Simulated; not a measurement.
## Ta2Al3: balancing the decomposition

The calculation used DFT PBE, scalar-relativistic, plane waves, PAW. All cells share a 420 eV cutoff and Γ-centred k meshes spaced at most about 0.3 Å⁻¹ (about 0.25 or finer for metals, 2π included). No spin polarisation.

The zero of energy is the elements' standard structures at the same level; no fitted shifts are applied.

All energies are static (0 K, no zero-point motion). These runs have no spin–orbit coupling, which can matter for Ta.

A trial structure of Ta2Al3 (reached from: Ga3Ni2 type (P-3m1); relaxed: space group P-3m1 (No. 164), a = 4.523 Å, c = 5.546 Å) has a formation energy of 0.107 eV/atom. At its composition the lowest mixture among the elements and 3 reference phases computed alike (others may be missing) consists of these:

| phase | source | ΔE_f (eV/atom) |
| --- | --- | --- |
| TaAl3 (I4/mmm) | COD | -0.314 |
| Ta2Al (P4_2/mnm) | Materials Project | -0.249 |

Question: Write the balanced decomposition and find its energy per atom, per formula unit and per mole of formula units.

Answer: Balancing Ta and Al gives 5 Ta2Al3 → 4 TaAl3 + 3 Ta2Al. The left side holds 25 atoms, and the products take 16/25 (TaAl3) and 9/25 (Ta2Al) of them. The mixture therefore lies at 16/25 × (-0.314) + 9/25 × (-0.249) = -0.291 eV/atom. The reaction energy is -0.291 − (0.107) = -0.398 eV/atom. Times 5 atoms that is -1.990 eV per Ta2Al3, and times 96.485 it is -192 kJ per mole of Ta2Al3. Decomposition is downhill, so the trial structure is unstable against this mixture.
